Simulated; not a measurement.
Zr2Si in space group I4/mcm (No. 140; Zr on 8h, Si on 4a) is relaxed with r²SCAN in a plane-wave PAW code. What lattice parameters of the conventional cell result?

a = 6.631 Å, c = 5.296 Å.

Give the free coordinates with the occupied sites.

In one choice of origin and axes:

```
atom  site  symmetry       x       y       z
----  ----  --------  ------  ------  ------
Zr      8h      m.2m  0.1576  0.3424  0.0000
Si      4a       422  0.0000  0.0000  0.2500
```

Is it a metal or does it have a gap at this level?

No gap at this level.

The first step of the workflow began from a Materials Project structure, measured or hypothetical; the Crystallography Open Database files this formula in space group No. 140, but the cells were not matched. Whether it is the stable phase at ambient conditions was not checked. Symmetry was held in the r²SCAN relaxation; its stability against distortions is not shown here. The run is not spin-polarised. Spin–orbit coupling is left out wherever it is not named.

Potentials: the earlier of the program's two PAW sets.
